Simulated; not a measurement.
Data:

IrC:
```cif
data_C4Ir4
_chemical_formula_sum 'Ir4 C4'
_space_group_name_H-M_alt 'F-43m'
_space_group_IT_number 216
_space_group_name_Hall 'F -4 2 3'
_cell_length_a 4.58000
_cell_length_b 4.58000
_cell_length_c 4.58000
_cell_angle_alpha 90.000
_cell_angle_beta 90.000
_cell_angle_gamma 90.000
loop_
_atom_site_label
_atom_site_type_symbol
_atom_site_symmetry_multiplicity
_atom_site_Wyckoff_symbol
_atom_site_fract_x
_atom_site_fract_y
_atom_site_fract_z
_atom_site_occupancy
Ir1 Ir 4 a 0.00000 0.00000 0.00000 1
C1 C 4 d 0.75000 0.75000 0.75000 1
```
(The calculation used a cell of 2 atoms; values per cell refer to that cell.)

This is the PBEsol-relaxed structure.

All from plane-wave PAW PBEsol, unless another level is named. Estimate the bulk modulus (Birch–Murnaghan fit).

298 GPa.

Next, the highest zone-centre frequency?

655 cm^-1.

The start of the workflow was typed in or built on a structure type; neither database checked (COD, Materials Project) lists it. Its standing as an ambient phase is unchecked. The PBEsol relaxation kept the symmetry of its start; its stability against distortions is not shown here. No spin polarisation was allowed. Its formation energy is positive at this level, so the cell may be metastable or incomplete. As this level gives no gap, phonon frequencies hold no LO–TO term and depend on the k-mesh and smearing (Fermi–Dirac, 0.1 eV here). Spin–orbit coupling is left out wherever it is not named.

Potentials: the earlier of the program's two PAW sets. The files were generated under PBE; for other functionals the program regenerates the frozen cores, and for LDA and PBEsol the local potential too.
